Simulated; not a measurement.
YIn:
```xyz
2
Lattice="3.7679 0.0000 0.0000 0.0000 3.7679 0.0000 0.0000 0.0000 3.7679" Properties=species:S:1:pos:R:3 pbc="T T T"
Y      1.8839     1.8839     1.8839
In     0.0000     0.0000     0.0000
```

Relaxed with PBE. Special points in fractions of this cell's reciprocal vectors: Γ (0.000, 0.000, 0.000); X (0.000, 0.500, 0.000); M (0.500, 0.500, 0.000); R (0.500, 0.500, 0.500).

Question: List the band energies nearest the Fermi level at these points for plane-wave PAW PBE.

Answer: In eV from the Fermi level; about four levels below and three above (degenerate sets whole), none deeper than 8.9 eV; points with the same levels are listed once.

```
k                    below           above
-  -----------------------  --------------
Γ        -7.98 -0.31 -0.31  2.97 2.97 2.97
X              -5.68 -4.06  0.13 0.65 0.65
M  -5.18 -1.46 -1.46 -0.39  2.14 2.14 4.61
R  -2.53 -2.45 -2.45 -2.45  3.69 3.69 3.69
```

Space group Pm-3m (CsCl type). The workflow started from a Materials Project entry (that database holds measured and hypothetical structures alike); the Crystallography Open Database files this formula in space group No. 221, but the cells were not matched. Its standing as an ambient phase is unchecked. The cell was relaxed with PBE under the symmetry of its start; phonons on a q-mesh show no instability. The run is not spin-polarised. Scalar-relativistic: spin–orbit coupling is off unless named, which matters more the heavier the elements.

Potentials: the later of the program's two PAW sets.
